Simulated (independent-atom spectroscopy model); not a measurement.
Simulated: angle-resolved photoelectron peak ratio of a uniform film on a substrate, with effective attenuation lengths from TPP-2M inelastic mean free paths (nominal band gaps) corrected for elastic scattering by the single-scattering albedo, Dirac-Hartree-Slater cross sections, magic-angle geometry in the dipole approximation. Angles are from the surface normal. Film Pt (21 g/cm³) on Si (2.33 g/cm³), photon energy 1253.6 eV, peaks Pt 4d5/2 (film) and Si 2s (substrate).

Attenuation lengths: 0.855 nm for the film peak in the film, 0.964 nm for the substrate peak in the film and 2.33 nm in the substrate.

Question: The model is R = R∞·[1 − exp(−d/(L_f cos θ))]/exp(−d/(L_s cos θ)), with L_f and L_s the lengths of the film and substrate peaks in the film, and R∞ = 5.129 the ratio of the two bulk signals. How thick is the film?

| emission angle (°) | film/substrate ratio |
| --- | --- |
| 0 | 2.81 |
| 10 | 2.87 |
| 20 | 3.03 |
| 30 | 3.35 |
| 40 | 3.90 |
| 45 | 4.32 |
| 50 | 4.89 |
| 55 | 5.70 |

Answer: d = 0.39 nm. At normal emission 1 − exp(−d/L_f) = 0.366 and exp(−d/L_s) = 0.667, which gives R ≈ 2.81.
